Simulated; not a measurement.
Relaxing ScV$_{3}$

Level of theory: DFT PBE, scalar-relativistic, plane waves, PAW. (420 eV cutoff, 10×10×10 k-mesh, Gaussian smearing of 0.10 eV, no spin polarisation)

What was changed in ScAl3: Al → V on all its sites, cell and atoms relaxed.

Command:

```bash
dft run input.yaml --threads 1 --pin off --max-ram 2560MiB --backend cpu --events-out ev --progress --plain --runs-dir out
```

Input:

```yaml
crystal:
  lattice:
    - [3.9884697874, 0.0, 0.0]
    - [0.0, 3.9884697874, 0.0]
    - [0.0, 0.0, 3.9884697874]
  atoms:
    - { symbol: Sc, position: [0.0, 0.0, 0.0] }
    - { symbol: V, position: [0.5, 0.0, 0.5] }
    - { symbol: V, position: [0.0, 0.5, 0.5] }
    - { symbol: V, position: [0.5, 0.5, 0.0] }
basis:
  ecutwfc: 420
kpoints:
  mp_grid: { grid: [10, 10, 10] }
hamiltonian:
  xc: pbe
scf:
  occupations: { method: gaussian, width: 0.1 }
output:
  forces: true
  stress: true
  eigenvalues: true
relax:
  adjacent_minimum: "off"
  f_tol: 0.01
  max_steps: 60
  cell: { stress_tol: 0.1 }
```

F is the free energy. Steps run on the plane waves of an earlier cell, but the last one, and at times one on the way, on a freshly chosen basis, so a repeated geometry can differ a little in energy.

Steps:

```csv
step,F − F(1) (eV),largest force component (eV/Å),V (Å³/atom),P (GPa)
1,0.0000,0.000,15.862,-0.21
2,-0.0001,0.000,15.816,0.15
3,-0.0001,0.000,15.835,0.00
4,-0.0001,0.000,15.835,0.00
```

Relaxed structure:

```cif
data_structure
_symmetry_space_group_name_H-M 'P 1'
_symmetry_Int_Tables_number 1
_cell_length_a 3.9862
_cell_length_b 3.9862
_cell_length_c 3.9862
_cell_angle_alpha 90.000
_cell_angle_beta 90.000
_cell_angle_gamma 90.000
_cell_volume 63.34
loop_
_atom_site_label
_atom_site_type_symbol
_atom_site_fract_x
_atom_site_fract_y
_atom_site_fract_z
_atom_site_occupancy
Sc1 Sc 0.00000 0.00000 0.00000 1
V1 V 0.50000 0.00000 0.50000 1
V2 V 0.00000 0.50000 0.50000 1
V3 V 0.50000 0.50000 0.00000 1
```

It takes space group Pm-3m (No. 221, cubic). The conventional cell has a = 3.986 Å, b = 3.986 Å, c = 3.986 Å, α = 90.00°, β = 90.00°, γ = 90.00°. Sc (site symmetry m-3m) has 12 V at 2.82 Å as nearest neighbours. V (site symmetry 4/mmm) has 4 Sc at 2.82 Å and 8 V at 2.82 Å as nearest neighbours.

The run converged. It took 26 s on 1 thread of Oxide Virtual Turin-like Processor (Zen 5), on a shared host, peak memory 0.45 GiB.